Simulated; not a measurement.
## Does relaxation matter for the field gradients of ZrC with vanadium replacing Zr?

Start: a supercell of ZrC (rock salt type, Fm-3m) built from a COD entry (the entry's cell lengths or inner coordinates differ somewhat from later room-temperature determinations), with all atoms left at the host's positions.

```cif
data_structure
_symmetry_space_group_name_H-M 'P 1'
_symmetry_Int_Tables_number 1
_cell_length_a 10.0338
_cell_length_b 10.0338
_cell_length_c 10.0338
_cell_angle_alpha 60.000
_cell_angle_beta 60.000
_cell_angle_gamma 60.000
_cell_volume 714.31
loop_
_atom_site_label
_atom_site_type_symbol
_atom_site_fract_x
_atom_site_fract_y
_atom_site_fract_z
_atom_site_occupancy
V1 V 0.16667 0.16667 0.16667 1
Zr2 Zr 0.16667 0.16667 0.50000 1
Zr3 Zr 0.16667 0.16667 0.83333 1
Zr4 Zr 0.16667 0.50000 0.16667 1
Zr5 Zr 0.16667 0.50000 0.50000 1
Zr6 Zr 0.16667 0.50000 0.83333 1
Zr7 Zr 0.16667 0.83333 0.16667 1
Zr8 Zr 0.16667 0.83333 0.50000 1
Zr9 Zr 0.16667 0.83333 0.83333 1
Zr10 Zr 0.50000 0.16667 0.16667 1
Zr11 Zr 0.50000 0.16667 0.50000 1
Zr12 Zr 0.50000 0.16667 0.83333 1
Zr13 Zr 0.50000 0.50000 0.16667 1
Zr14 Zr 0.50000 0.50000 0.50000 1
Zr15 Zr 0.50000 0.50000 0.83333 1
Zr16 Zr 0.50000 0.83333 0.16667 1
Zr17 Zr 0.50000 0.83333 0.50000 1
Zr18 Zr 0.50000 0.83333 0.83333 1
Zr19 Zr 0.83333 0.16667 0.16667 1
Zr20 Zr 0.83333 0.16667 0.50000 1
Zr21 Zr 0.83333 0.16667 0.83333 1
Zr22 Zr 0.83333 0.50000 0.16667 1
Zr23 Zr 0.83333 0.50000 0.50000 1
Zr24 Zr 0.83333 0.50000 0.83333 1
Zr25 Zr 0.83333 0.83333 0.16667 1
Zr26 Zr 0.83333 0.83333 0.50000 1
Zr27 Zr 0.83333 0.83333 0.83333 1
C28 C 0.00000 0.00000 0.00000 1
C29 C 0.00000 0.00000 0.33333 1
C30 C 0.00000 0.00000 0.66667 1
C31 C 0.00000 0.33333 0.00000 1
C32 C 0.00000 0.33333 0.33333 1
C33 C 0.00000 0.33333 0.66667 1
C34 C 0.00000 0.66667 0.00000 1
C35 C 0.00000 0.66667 0.33333 1
C36 C 0.00000 0.66667 0.66667 1
C37 C 0.33333 0.00000 0.00000 1
C38 C 0.33333 0.00000 0.33333 1
C39 C 0.33333 0.00000 0.66667 1
C40 C 0.33333 0.33333 0.00000 1
C41 C 0.33333 0.33333 0.33333 1
C42 C 0.33333 0.33333 0.66667 1
C43 C 0.33333 0.66667 0.00000 1
C44 C 0.33333 0.66667 0.33333 1
C45 C 0.33333 0.66667 0.66667 1
C46 C 0.66667 0.00000 0.00000 1
C47 C 0.66667 0.00000 0.33333 1
C48 C 0.66667 0.00000 0.66667 1
C49 C 0.66667 0.33333 0.00000 1
C50 C 0.66667 0.33333 0.33333 1
C51 C 0.66667 0.33333 0.66667 1
C52 C 0.66667 0.66667 0.00000 1
C53 C 0.66667 0.66667 0.33333 1
C54 C 0.66667 0.66667 0.66667 1
```

Atoms are numbered from 1 in the order listed; like atoms form one site, named after its first atom.

Computed with an electronic-structure code: DFT, PBE, plane waves and PAW, scalar-relativistic, 420 eV cutoff, Γ-centred 3×3×3 k-points, Fermi–Dirac smearing 0.01 eV, cell charge +1.

The largest force at the start is 0.88 eV/Å. Relaxing the ions at fixed cell moves them by 0.090 Å at most (atom 31, C) and 0.032 Å rms.

```csv
site,atom,moved (Å),first shell before,first shell after,V_zz before (10²¹ V/m²),η before
V,1,0.000,6 C at 2.36–2.37 Å,6 C at 2.28 Å,0.00,–
Zr2,2,0.020,6 C at 2.36–2.37 Å,6 C at 2.35–2.38 Å,1.39,0.04
Zr5,5,0.001,6 C at 2.36–2.37 Å,6 C at 2.36–2.37 Å,0.020,0.00
Zr15,15,0.005,6 C at 2.36–2.37 Å,6 C at 2.36–2.45 Å,1.10,0.00
C28,28,0.013,6 Zr at 2.37 Å,6 Zr at 2.36–2.37 Å,-0.026,0.00
C29,29,0.090,"5 Zr at 2.36–2.37 Å, 1 V at 2.37 Å","1 V at 2.28 Å, 5 Zr at 2.35–2.45 Å",0.67,0.00
C33,33,0.002,6 Zr at 2.36–2.37 Å,6 Zr at 2.36–2.38 Å,0.063,0.22
```

Problem. What are V_zz and η after the relaxation?

Solution. 

```tsv
site	atom	V_zz after	η after	change of V_zz
V	1	0.00	–	0.00
Zr2	2	1.51	0.77	+0.12
Zr5	5	0.039	0.00	+0.02
Zr15	15	3.06	0.00	+1.96
C28	28	-0.020	0.00	+0.01
C29	29	0.73	0.00	+0.06
C33	33	0.11	0.58	+0.05
```

The largest change of V_zz is on Zr15, from 1.10 to 3.06. Where |V_zz| stays above 0.1, η moves most on Zr2, from 0.04 to 0.77. Other sites without a gradient aren't listed.

The run isn't spin-polarised, and a state with spin may lie lower. The defect repeats with the cell of 54 atoms, so it feels its images: sites between two images don't show the values beside a lone defect, and zeros or small values of η there can come from the images' arrangement. A uniform background compensates the cell's charge. The defect cell has no gap above 0.1 eV on its mesh, so the values can hang on the smearing and the k-mesh. Without spin–orbit coupling (the program notes it for Zr) the gradients can shift by some per cent, and by up to a factor of two, as the program warns.
Before: The neighbours have not yet relaxed around the defect (largest force 0.88 eV/Å), so a real crystal will differ.
After: The relaxation keeps the site symmetry m-3m of the start, so the impurity can't leave its site; a distortion that would localise the partly filled state isn't explored.

Run times: of two timed runs behind this (inputs of 54 atoms), the shorter needed 30 s of wall time and the longer 89 s, on 4 threads of Arm Neoverse V1. Launch command: `dft run input.yaml --threads 4 --pin off --max-ram 8192MiB --backend cpu --events-out ev --progress --plain --runs-dir out`. The machines were shared with other jobs. The program was a development build.
